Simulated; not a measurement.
SiS$_{2}$ in space group I-42d (No. 122; Si on 4a, S on 8d), plane-wave PAW PBE. The conduction-band minimum lies on the M–S line, 73 % of the way from M, with 4 equivalent valleys. Second derivatives d²E/dk² of the lowest band at one valley (eV·Å²), along Cartesian directions:

```
direction  d²E/dk²
---------  -------
[100]        11.05
[010]        11.91
[001]        16.76
[110]        11.48
[101]        13.88
[011]        14.23
```

Q: Find the principal effective masses, the density-of-states mass and the conductivity mass.

A: Off-diagonal terms follow from H_xy = H[110] − (H_xx + H_yy)/2, and m*/mₑ = 7.620 eV·Å² over each eigenvalue: 0.45, 0.64, 0.69. One valley's DOS mass (m₁m₂m₃)^(1/3) = 0.59, conductivity mass 3/(Σ 1/mᵢ) = 0.58 mₑ.

Q: What effective density of states Nc follows at 300 K for parabolic valleys?

A: Nc = 2.509e19 × 4 × (0.59)^(3/2) ≈ 4.5e19 cm⁻³.

The workflow started from a Materials Project entry (that database holds measured and hypothetical structures alike); the Crystallography Open Database files this formula in space group No. 122, but the cells were not matched. Whether it is the stable phase at ambient conditions was not checked. The PBE relaxation kept the symmetry of its start; its stability against distortions is not shown here.

Potentials: the later of the program's two PAW sets.

Edges and masses are those of Kohn–Sham bands, whose gap is no quasiparticle gap.
